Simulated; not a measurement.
**Stress against strain in In2Au**

```yaml
crystal:
  lattice:
    - [0.00000, 3.25100, 3.25100]
    - [3.25100, 0.00000, 3.25100]
    - [3.25100, 3.25100, 0.00000]
  atoms:
    - { symbol: In, position: [0.25000, 0.25000, 0.25000] }
    - { symbol: In, position: [0.75000, 0.75000, 0.75000] }
    - { symbol: Au, position: [0.00000, 0.00000, 0.00000] }
```

Atoms are numbered in the order listed.

Conventional cell: a = 6.502 Å, b = 6.502 Å, c = 6.502 Å, α = 90.00°, β = 90.00°, γ = 90.00°. Around In (atom 1) lie 4 Au at 2.82 Å. Au (atom 3) is surrounded by 8 In at 2.82 Å.

The cell is COD entry 9009001, as deposited and not checked against the literature; nothing was relaxed.

No spin–orbit coupling, which matters for the heavy atoms here.

Theory: DFT, LDA, all-electron LAPW, scalar-relativistic.

The runs use a Γ-centred 10×10×10 k mesh, Fermi–Dirac smearing of 0.05 eV, basis error target 0.5 meV/atom, no spin polarisation.

The strain is applied along the Cartesian axes of the cell as listed (the other components stay zero). Fractional coordinates are held (clamped ions).

σ is the change of stress from the unstrained cell, whose pressure is -1.32 GPa (positive in compression); in σ tension is positive, so slopes are stress–strain coefficients at that pressure. In a metal the k mesh adds noise.

Only quantities that a quadratic follows smoothly over the whole series are listed; rougher ones are left out.

```tsv
εzz	σzz (GPa)	σxx (GPa)
-0.0200	-2.00	-1.23
-0.0100	-0.95	-0.59
0.0000	0.00	0.00
0.0200	1.66	1.07
```

Problem. Fit the series and read off the stiffness at zero strain.

Solution. Least-squares fits y = p0 + p1 x + p2 x² to the rows give σzz (GPa): p1 = 91.4, p2 = -430; σxx (GPa): p1 = 57.5, p2 = -200. So C11 = 91 GPa and C12 = 57 GPa, which gives B = (C11 + 2 C12)/3 = 68 GPa.

Problem. One run, at εzz = 0.0100, is withheld. Predict its row.

Solution. The fits give 0.87, 0.56; the run gave 0.87, 0.55.

Timing: 5 timed runs behind this (inputs of 3 atoms) took 99 s to 2.2 min of wall time each (median 2.1 min), on one thread of Arm Neoverse V1. Launch command: `dft run input.yaml --threads 1 --pin off --max-ram 4096MiB --backend cpu --events-out ev --progress --plain --runs-dir out`. The hosts were shared, and the program was a development build.
